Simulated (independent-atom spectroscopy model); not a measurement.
Simulated ion backscattering from a thin film (Rutherford cross sections with L'Ecuyer screening, mean atomic weights, no energy loss or resonances); ideal resolution, and atoms about as light as the ion give no peak. Conditions: 2.3 MeV ⁴He ions, scattering angle 160°.

Q: Which composition gives this spectrum?

```
energy (keV)  relative intensity
        1857                16.9
        2103                80.7
        2124               100.0
```

In this model the signal per atom, relative to the largest, is 0.169 for the peak at 1857, 0.807 for the peak at 2103, 1.00 for the peak at 2124.

A. YbGePt
B. Yb₂Ge₂Pt
C. Yb₂Ge₆Pt
D. YbGe₂Pt

A: A. Assignments: 1857 Ge, 2103 Yb, 2124 Pt. Intensity over signal per atom gives Ge 16.9/0.169 ≈ 100, Yb 80.7/0.807 ≈ 100, Pt 100.0/1.00 ≈ 100, in the ratio 1 : 1 : 1.
